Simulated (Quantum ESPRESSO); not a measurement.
Field gradients of MgSe from the PAW reconstruction of the field gradient on a scalar-relativistic PBE ground state (a modified build of Quantum ESPRESSO, JTH datasets), 20 Ha, k-mesh 7×7×7 through Γ:

```
CELL_PARAMETERS angstrom
      0.00000     2.74739     2.70639
      2.74739     0.00000     2.70639
      2.74739     2.74739     0.00000
ATOMIC_POSITIONS crystal
  Mg 0.00000 0.00000 0.00000
  Se 0.50000 0.50000 0.50000
```
The cell was made here from a computed Materials Project entry: strained by -1 % along the cube axis and by +0.5 % across it, atoms relaxed (PBE without dispersion, pw.x of Quantum ESPRESSO, symmetry kept). The parent is MgSe in Fm-3m; whether this form has been observed was not checked. Stability against distortions was not tested.

Vzz is the sum of three terms, each taken along its main axis: the smooth valence density, the ions (nucleus and frozen core) with the augmentation charges of all other spheres, and the all-electron minus smooth density in the atom's own sphere. The split hangs on the datasets.  Cores are frozen. Mg had no test against all-electron runs.

```
site         smooth valence density  ions and other spheres  own sphere  Vzz (a.u.)
-----------  ----------------------  ----------------------  ----------  ----------
Mg (atom 1)                  -0.010                   0.009           …           …
```

Q: Fill in the missing entries.

A: 
- Mg (atom 1), own sphere: -0.024
- Mg (atom 1), Vzz (a.u.): -0.025
